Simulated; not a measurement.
InHO2:
Space group Pnnm (No. 58); a = 4.521 Å, b = 5.282 Å, c = 3.288 Å, α = 90.00°, β = 90.00°, γ = 90.00°

```json
[
 {"atom": "In", "site": "2a", "symmetry": "..2/m", "x": "0.0000", "y": "0.0000", "z": "0.0000"},
 {"atom": "H", "site": "2c", "symmetry": "..2/m", "x": "0.0000", "y": "0.5000", "z": "0.0000"},
 {"atom": "O", "site": "4g", "symmetry": "..m", "x": "0.2210", "y": "0.3690", "z": "0.0000"}
]
```

Relaxed with the unnamed program at the PBEsol level (PAW). Indices refer to the conventional cell of Pnnm, a = 4.5207 Å, b = 5.2823 Å, c = 3.2879 Å, α = β = γ = 90.00°.

Simulate the powder diffraction pattern (Ag Kα, λ = 0.560885 Å; lines above 1 %) up to 2θ = 30°.

Simulated powder pattern, Ag Kα, λ = 0.560885 Å (kinematic, ideal powder, no thermal factors, no anomalous dispersion; the 30 strongest lines at most, above 1 %, up to 2θ = 30°):

| 2θ (°) | d (Å) | I/Imax (%) | hkl |
|---|---|---|---|
| 9.37 | 3.435 | 100 | (110) |
| 11.53 | 2.791 | 41 | (011) |
| 12.11 | 2.659 | 67 | (101) |
| 12.19 | 2.641 | 29 | (020) |
| 13.56 | 2.375 | 3.6 | (111) |
| 14.13 | 2.280 | 2.9 | (120) |
| 14.25 | 2.260 | 11 | (200) |
| 17.21 | 1.874 | 46 | (121) |
| 18.37 | 1.757 | 49 | (211) |
| 18.80 | 1.717 | 19 | (220) |
| 19.64 | 1.644 | 12 | (002) |
| 19.68 | 1.641 | 16 | (130) |
| 20.82 | 1.552 | 18 | (031) |
| 21.80 | 1.483 | 21 | (112) |
| 22.32 | 1.449 | 12 | (310) |
| 23.18 | 1.396 | 9.1 | (022) |
| 23.63 | 1.370 | 7.0 | (301) |
| 24.35 | 1.330 | 5.2 | (202) |
| 24.52 | 1.321 | 2.5 | (040) |
| 25.32 | 1.280 | 9.9 | (231) |
| 26.67 | 1.216 | 12 | (321) |
| 27.32 | 1.188 | 11 | (222) |
| 27.43 | 1.183 | 10 | (141) |
| 27.95 | 1.161 | 11 | (132) |
| 28.36 | 1.145 | 4.0 | (330) |
| 28.48 | 1.140 | 6.7 | (240) |
| 28.74 | 1.130 | 3.0 | (400) |
| 29.90 | 1.087 | 9.1 | (312) |

The first step of the workflow began from a Materials Project structure, measured or hypothetical; the Crystallography Open Database copy checked does not list it. COD files the formula under space group No. 31, so this cell is another polymorph or a model. Its standing as an ambient phase is unchecked. The cell was relaxed with PBEsol under the symmetry of its start; whether a distortion lowers the energy is not shown.

Potentials: the later of the program's two PAW sets.
